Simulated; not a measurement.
Data:

ZnPdF$_{6}$:
```yaml
crystal:
  lattice:
    - [2.40835, 1.39046, 4.48635]
    - [-2.40835, 1.39046, 4.48635]
    - [0.00000, -2.78092, 4.48635]
  atoms:
    - { symbol: Zn, position: [0.50000, 0.50000, 0.50000] }
    - { symbol: Pd, position: [0.00000, 0.00000, 0.00000] }
    - { symbol: F, position: [0.24118, 0.91308, 0.59900] }
    - { symbol: F, position: [0.75882, 0.08692, 0.40100] }
    - { symbol: F, position: [0.59900, 0.24118, 0.91308] }
    - { symbol: F, position: [0.40100, 0.75882, 0.08692] }
    - { symbol: F, position: [0.91308, 0.59900, 0.24118] }
    - { symbol: F, position: [0.08692, 0.40100, 0.75882] }
```

This is the LDA-relaxed structure.

Question: All from LDA (plane waves, PAW), unless another level is named. Predict the Born charges (a third of the trace).

Answer: Zn +2.72, Pd +2.93, F -0.94 e.

Question: Predict the electronic dielectric constant ε∞ (DFPT).

Answer: 3.96 (xx = yy), 4.32 (zz).

Question: What about the static dielectric constant ε0 (ions relaxed, cell fixed)?

Answer: 6.30 (xx = yy), 7.41 (zz).

Space group R-3. The workflow started from a Materials Project entry (that database holds measured and hypothetical structures alike); the Crystallography Open Database files this formula in space group No. 148, but the cells were not matched. Its standing as an ambient phase is unchecked. Symmetry was held in the LDA relaxation; of distortions, only those at the zone centre were tested. No spin polarisation was allowed. Spin–orbit coupling is left out wherever it is not named.

Potentials: the later of the program's two PAW sets.
